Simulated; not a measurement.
KNbO$_{3}$:
```
KNbO3
1.0
    2.82887     1.63325     2.31640
   -2.82887     1.63325     2.31640
    0.00000    -3.26650     2.31640
K Nb O
1 1 3
Direct
  0.98573   0.98573   0.98573
  0.49633   0.49633   0.49633
  0.96950   0.47096   0.47096
  0.47096   0.96950   0.47096
  0.47096   0.47096   0.96950
```

DFT-PBEsol with PAW potentials gives a gap of 2.17 eV without spin–orbit coupling, maximum at T, minimum at Γ.

What happens when spin–orbit coupling is switched on?

The gap falls by 0.02 eV, to 2.15 eV; maximum at T, minimum at Γ.

Give the electron effective mass with spin–orbit coupling.

0.57, 0.80, 0.80 mₑ (principal values).

Space group R3m. This is a known low-temperature phase of the composition, computed here at zero pressure and temperature. The PBEsol relaxation kept the symmetry of its start; of distortions, only those at the zone centre were tested. The run is not spin-polarised.

Potentials: the later of the program's two PAW sets.
